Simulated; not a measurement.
A starting guess for Li:

```
CELL_PARAMETERS angstrom
     -1.74500     1.74500     1.74500
      1.74500    -1.74500     1.74500
      1.74500     1.74500    -1.74500
ATOMIC_POSITIONS crystal
  Li 0.00000 0.00000 0.00000
```

Q: What pressure does PBEsol in a plane-wave PAW code find here?

A: -0.6 GPa.

Q: Cell and atoms are relaxed under the start's symmetry. What changes?

A: The volume shrinks by 5.1 % and the energy changes by -2 meV/atom; space group Im-3m. Structure at the end of this first relaxation, on a coarse k-mesh:
```
CELL_PARAMETERS angstrom
     -1.71467     1.71467     1.71467
      1.71467    -1.71467     1.71467
      1.71467     1.71467    -1.71467
ATOMIC_POSITIONS crystal
  Li 0.00000 0.00000 0.00000
```

Symmetry was held in the PBEsol relaxation.

Potentials: the later of the program's two PAW sets.
